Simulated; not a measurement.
Sr2TeO (ordering on rocksalt): G0W0 against its settings

An ordered 4-atom cell of Sr2TeO on the rocksalt lattice (P4/mmm), relaxed with r2SCAN; one-shot G0W0 without spin-orbit coupling. Spin-unpolarised throughout. Whether this structure exists isn't addressed.

```
O Sr Te
1.0
     4.35631    0.00000    0.00000
     0.00000    4.35631    0.00000
     0.00000    0.00000    6.17239
O Sr Te
1 2 1
Direct
  0.00000 0.00000 0.00000
  0.00000 0.00000 0.50000
  0.50000 0.50000 0.00000
  0.50000 0.50000 0.50000
```

Gaps are read over the mesh points alone. G0W0 values are finite-basis, finite-mesh values.

| start | potentials | frequency model | mesh | empty bands | screening cutoff (eV) | Kohn-Sham gap (eV) | G0W0 gap (eV) | rough cost |
| --- | --- | --- | --- | --- | --- | --- | --- | --- |
| PBE | PAW | contour deformation | 4×4×2 | 190 | 80 | 1.47 | 2.13 | 90 core-seconds |
| PBE | PAW | contour deformation | 4×4×2 | 440 | 140 | 1.47 | 2.23 | 9 core-minutes |
| PBE | PAW | contour deformation | 4×4×2 | 809 | 210 | 1.47 | 2.31 | 40 core-minutes |
| HSE06 | PAW | contour deformation | 4×4×2 | 440 | 140 | 2.45 | 2.75 | 20 core-minutes |
| LDA | PAW | contour deformation | 4×4×2 | 440 | 140 | 1.47 | 2.39 | 9 core-minutes |
| r2SCAN | PAW | contour deformation | 4×4×2 | 440 | 140 | 1.85 | 2.43 | 10 core-minutes |
| PBE | PAW | Godby-Needs pole | 4×4×2 | 440 | 140 | 1.47 | 2.20 | 14 core-minutes |
| PBE | PAW | contour deformation | 4×4×4 | 190 | 80 | 1.47 | 2.16 | 3 core-minutes |
| PBE | norm-conserving | contour deformation | 4×4×2 | 440 | 140 | 1.47 | 2.25 | 19 core-minutes |

Over the mesh points the PBE gap of 1.47 eV becomes a quasiparticle gap of 2.31 eV (direct at Γ), a change of +0.84 eV. Renormalisation factors Z lie between 0.65 and 0.79.

Raising bands and cutoff together moves the gap by +0.10 eV (80 to 140 eV), then +0.08 eV (140 to 210 eV); the last step is still large, so the basis limit isn't reached. Starting from HSE06 (2.45 eV against PBE's 1.47 eV) gives 2.75 eV, +0.52 eV from G0W0@PBE at the same screening cutoff. Starting from LDA (1.47 eV against PBE's 1.47 eV) gives 2.39 eV, +0.16 eV from G0W0@PBE at the same screening cutoff. Starting from r2SCAN (1.85 eV against PBE's 1.47 eV) gives 2.43 eV, +0.20 eV from G0W0@PBE at the same screening cutoff. The Godby-Needs plasmon pole differs from contour deformation by -0.03 eV. A 4×4×4 mesh in place of 4×4×2 changes the opening over PBE by +0.03 eV (the gap on the mesh by +0.03 eV). Norm-conserving potentials (wave cutoff 1240 eV against 420 eV) shift the quasiparticle gap by +0.02 eV and the PBE gap by 0.00 eV. r2SCAN runs take a wave cutoff of 500 eV.

Hardware for the timed runs behind this: 2 threads of Arm Neoverse V1. The hosts were shared with other jobs. The program was a development build.
